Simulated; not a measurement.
# Data sheet: SiRu (DFT)

SiRu (CsCl type, space group No. 221), a = 2.910 Å, b = 2.910 Å, c = 2.910 Å, α = 90.00°, β = 90.00°, γ = 90.00°.

Space group Pm-3m (No. 221), CsCl type; conventional cell a = b = c = 2.910 Å, α = β = γ = 90.00°.

Method: PBEsol (plane waves, PAW). The cell and atoms are relaxed at this level. Other levels are named where they apply.

Cell and energy:

```yaml
volume_per_atom: 12.32 Å³
density: 8.71 g/cm³
Formation energy from the elements (no fitted shifts): -0.72 eV/atom
```

Electronic structure:

```yaml
electronic_character: metallic (no gap)
Density of states at the Fermi level: 0.11 states/eV per atom (mean over ±0.08 eV)
Gap with spin–orbit coupling: none (metallic)
```

Mechanics:

```yaml
Bulk modulus (Birch–Murnaghan fit): 277 GPa
Pressure derivative B′: 4.7
```

The first step of the workflow began from a Materials Project structure, measured or hypothetical; the Crystallography Open Database copy checked does not list it. Its standing as an ambient phase is unchecked. The cell was relaxed with PBEsol under the symmetry of its start; whether a distortion lowers the energy is not shown. No spin polarisation was allowed. The references are the lowest solids computed at this level, not always the standard phases. Spin–orbit coupling is left out wherever it is not named.

Potentials: the earlier of the program's two PAW sets. The files were generated under PBE; for other functionals the program regenerates the frozen cores, and for LDA and PBEsol the local potential too.
